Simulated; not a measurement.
Substitution series in the zinc blende structure

All rows share the structure (zinc blende) and keep B fixed, while the element on the remaining site is varied. Ratios to the reference expose how stiffness follows bond length.

The reference row is BAs.

Data:

Where the numbers come from: bond length, volume per atom: r²SCAN, relaxed cell; bulk modulus, shear modulus: r²SCAN, elastic tensor, Hill average; gap: r²SCAN.

Model: ln(d/d_ref), a natural logarithm; ln(K/K_ref), a natural logarithm; relative value = row/reference.

| crystal | shortest bond (Å) | V (Å³/atom) | K (GPa) | G (GPa) | gap (eV) | ln(d/d_ref) | ln(K/K_ref) | K (relative) |
|---|---|---|---|---|---|---|---|---|
| cubic BN | 1.563 | 5.88 | 392 | 404 | 5.00 | −0.281 | 1.023 | 2.78 |
| BP (zinc blende) | 1.964 | 11.67 | 170 | 174 | 1.41 | −0.053 | 0.187 | 1.21 |
| BBi (zinc blende) | 2.377 | 20.68 | 80.2 | 66.6 | 0.39 | 0.138 | −0.564 | 0.57 |
| BAs (zinc blende), reference | 2.071 | 13.69 | 141 | 137 | 1.37 | 0.000 | 0.000 | 1.00 |

Model phases, started by placing the elements on a structure type or from a typed cell, with no claim that they are known: BBi (zinc blende). Runs started from generated or typed cells of the structure named: cubic BN; BAs. BP was started from an α-GeTe-type cell and relaxed to zinc blende. Over 15 meV/atom above the lowest phase of their formula at hand: cubic BN (60 meV/atom above a layered phase, r²SCAN without a dispersion correction; the missing attraction between layers would lower the layered phase further). Spin–orbit coupling is left out unless named; in separate runs it moves the gap by BBi (zinc blende) −0.21 eV (r²SCAN), BAs −0.07 eV (r²SCAN).

Worked example:

Arithmetic for BP:

- ln(d/d_ref): ln(1.964/2.071) = −0.053
- ln(K/K_ref): ln(170/141) = 0.187
- relative bulk modulus: 170/141 = 1.21

Result:

By relative bulk modulus (highest first): cubic BN (2.78 ± 0.14), BP (1.21 ± 0.060), BAs (1 exactly, as the reference), BBi (zinc blende) (0.57 ± 0.028). The ± follows from allowances picked for this note (bulk modulus 5 %), carried to first order and added in quadrature, each row's own inputs moving alone; ≈ joins neighbours closer than their two ± added in quadrature.

Caveats:

Members need not be the stable phase of their formula. Rows are a sample of the computed members of this series, without regard to agreement with measurement. Limits of the draw: no layered crystals, gaps over 0.2 eV where gaps are compared; for moduli and speeds, an anisotropy index under 2.5, no layered crystals. As a rule kept out of such tables: 4f compounds, open-shell compounds run without a Hubbard term, cells found unstable in the tests at hand, cells close to a higher symmetry, and runs set to a pressure or over 12 % in volume from the crystal's fullest run.
